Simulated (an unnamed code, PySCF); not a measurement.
**Question.** A design asks for mean static polarisability 59 to 82 bohr³ (CAM-B3LYP/def2-TZVPD, PySCF); atomisation energy 240 to 310 kcal/mol (CCSD(T)/CBS(cc-pV(T+d)Z,cc-pV(Q+d)Z) + [CCSDT(Q) - CCSD(T)]/cc-pV(D+d)Z + core + X2C, the unnamed code). Which of the computed substances qualify?

**Answer.** One answer among several that fit: 

```tsv
substance	mean static polarisability	atomisation energy	conditions
Cl3Si (SMILES Cl[Si](Cl)Cl, multiplicity 2)	69.1 bohr³	276.7 kcal/mol	gas phase, geometry ωB97X-D3(BJ)/def2-SVP; electronic, to ground-state atoms. No spin-orbit coupling
```

Stability and synthesis are not judged here.
